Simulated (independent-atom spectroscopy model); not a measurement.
**Electron backscattering and penetration of Sm₃GaCoSe₇**

Material: Sm₃GaCoSe₇, density 6.498 g/cm³ (from a DFT-relaxed cell). Monte Carlo simulation with 6000 electron tracks, free-atom Dirac elastic cross sections and the Joy-Luo stopping power; no straggling, secondaries or channelling.

Beam tilt 45° from the normal.

```tsv
beam (keV)	backscatter coefficient	mean exit energy / beam energy	depth holding 99 % of tracks (nm)	median deposition depth (nm)	radius holding 90 % of exits (nm)
15	0.47	0.77	870	240	490
20	0.47	0.77	1400	390	830
30	0.48	0.78	2800	770	1500
```

Run: 1.9 s of CPU time on 1 thread of Intel(R) Xeon(R) Processor @ 2.60GHz (shared host), peak memory 0.87 GiB.
